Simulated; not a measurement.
The relaxed structure here is a generated cell of TiAl: the first start was made by a random draw of sites in a space group, and the end was not matched to a known phase here, so it may be hypothetical. Known forms of TiAl include space group No. 123.

The end point of a relaxation of TiAl. Space group P6mm (No. 183). The numbers are results of r2SCAN (plane waves to 500 eV, PAW, scalar-relativistic), not measurements.

```cif
data_Al4Ti4
_chemical_formula_sum 'Al4 Ti4'
_space_group_name_H-M_alt 'P6mm'
_space_group_IT_number 183
_space_group_name_Hall 'P 6 -2'
_cell_length_a 5.36666
_cell_length_b 5.36666
_cell_length_c 5.40751
_cell_angle_alpha 90.000
_cell_angle_beta 90.000
_cell_angle_gamma 120.000
loop_
_atom_site_label
_atom_site_type_symbol
_atom_site_symmetry_multiplicity
_atom_site_Wyckoff_symbol
_atom_site_fract_x
_atom_site_fract_y
_atom_site_fract_z
_atom_site_occupancy
Al1 Al 3 c 0.50000 0.50000 0.19172 1
Al2 Al 1 a 0.00000 0.00000 0.48255 1
Ti1 Ti 3 c 0.50000 0.50000 0.70435 1
Ti2 Ti 1 a 0.00000 0.00000 0.96931 1
```

```yaml
volume_per_atom: 16.86 Å³
band_gap: no gap (metallic)
Density of states at the Fermi level: about 1.1 states/eV/atom (0.05 eV Fermi–Dirac broadening, 10×10×9 k-mesh)
shortest_distances: Al–Ti 2.63 Å; Al–Al 2.68 Å; Ti–Ti 2.68 Å
k-mesh: 10×10×9
```

Band energies at high-symmetry points (eV from the Fermi level; labels of this space group; no spin-orbit coupling), from −5 eV up to 1.0 eV:

| point | energies |
|---|---|
| Γ | -3.69 -3.57 -3.45 -3.45 -3.01 -3.01 -2.73 -1.70 -0.87 -0.87 -0.72 -0.72 -0.55 0.05 0.05 0.97 0.97 |
| M | -4.62 -2.80 -2.79 -2.31 -2.29 -1.56 -1.09 -1.06 -0.77 -0.58 0.07 0.25 0.78 0.82 0.84 |
| K | -3.30 -2.63 -2.63 -1.86 -1.86 -1.85 -1.38 -1.38 -0.42 -0.42 -0.15 -0.13 0.01 0.01 |
| A | -4.12 -3.40 -3.40 -3.26 -2.53 -2.53 -2.24 -1.50 -1.50 -1.15 -0.34 -0.34 -0.08 -0.08 0.67 0.79 0.79 |
| L | -4.67 -4.32 -4.14 -2.25 -1.97 -1.34 -1.05 -0.81 -0.66 0.04 0.19 0.29 0.58 0.73 0.74 0.94 |
| H | -4.57 -4.13 -4.13 -1.83 -1.83 -1.19 -1.07 -1.07 -0.41 -0.41 -0.09 0.39 0.80 0.80 0.96 |

The calculation was run without spin polarisation, so it does not test for magnetism.

The run could not lose the symmetry of its start, so the end can be a saddle point.
